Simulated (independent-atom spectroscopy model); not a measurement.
Calculated thin-foil intensities (RBEB ionisation, xraylib yields and rates) for an ideal detector. Only a fixed set of main lines is modelled (Kα, Kβ; from Sc Lℓ, Lη, Lα, Lβ1-4,6,15, Lγ1-3; from Gd Mα and Mβ, which are rough), and Siegbahn partners within 80 eV are merged at their weighted mean. Lines under 0.5 % are left out. Conditions: 120 keV beam, spectrum up to 40 keV.

Q: Which composition gives this spectrum?

```csv
energy (keV),relative intensity
1.291,74.8
1.328,28.3
2.253,1.8
2.382,0.53
2.558,47.4
2.683,17.1
2.755,3.9
2.836,2.6
2.965,0.96
3.181,0.65
5.743,4.2
6.491,100.0
6.534,1.2
7.204,8.3
7.248,43.7
7.370,11.6
7.374,0.99
7.636,16.9
8.426,7.7
8.737,4.9
19.150,5.3
19.279,10.1
21.649,2.7
```

In this model the signal per atom, relative to the largest, is 0.844 for the peak at 6.491, 1.00 for the peak at 2.558.

A. Dy₃Ru₂
B. DyRu₂
C. Dy₅Ru₂
D. Dy₁₀Ru

A: C. Assignments: 1.291 Dy Mα1,2, 1.328 Dy Mβ, 2.253 Ru Lℓ, 2.382 Ru Lη, 2.558 Ru Lα1,2, 2.683 Ru Lβ1, 2.755 Ru Lβ3,4, 2.836 Ru Lβ2,15, 2.965 Ru Lγ1, 3.181 Ru Lγ2,3, 5.743 Dy Lℓ, 6.491 Dy Lα1,2, 6.534 Dy Lη, 7.204 Dy Lβ4, 7.248 Dy Lβ1, 7.370 Dy Lβ3, 7.374 Dy Lβ6, 7.636 Dy Lβ2,15, 8.426 Dy Lγ1, 8.737 Dy Lγ2,3, 19.150 Ru Kα2, 19.279 Ru Kα1, 21.649 Ru Kβ1,3. Intensity over signal per atom gives Dy 100.0/0.844 ≈ 120, Ru 47.4/1.00 ≈ 47, in the ratio 5 : 2.
